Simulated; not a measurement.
TeO$_{2}$ in space group P2_12_12_1 (No. 19; Te on 4a, O on 4a, O on 4a), plane-wave PAW PBEsol, all energies at zero smearing, with the estimated change up to a 700 eV cutoff added, with one set of potentials and settings (totals compare only within such a set). Cell of 12 atoms (4 Te, 8 O): -32085.406 eV.

| element | reference phase | E (eV/atom) |
|---|---|---|
| Te | P3_121, 3 atoms in the cell | -6901.6024 |
| O | C2/m, 4 atoms in the cell, spin-polarised | -558.3609 |

Formation energy per atom, worked out: (-32085.406 − 4×(-6901.6024) − 8×(-558.3609))/12 = -1.009 eV/atom (-97 kJ per mol of atoms), at 0 K, without zero-point energy or fitted corrections.

The workflow started from a Materials Project entry (that database holds measured and hypothetical structures alike); the Crystallography Open Database files this formula in space group No. 19, but the cells were not matched. Whether it is the stable phase at ambient conditions was not checked. Symmetry was held in the PBEsol relaxation; whether a distortion lowers the energy is not shown. The references are the lowest solids computed at this level, not always the standard phases (solids in place of the gases). Scalar-relativistic: spin–orbit coupling is off unless named, which matters more the heavier the elements.

Potentials: the earlier of the program's two PAW sets. The files were generated under PBE; for other functionals the program regenerates the frozen cores, and for LDA and PBEsol the local potential too.
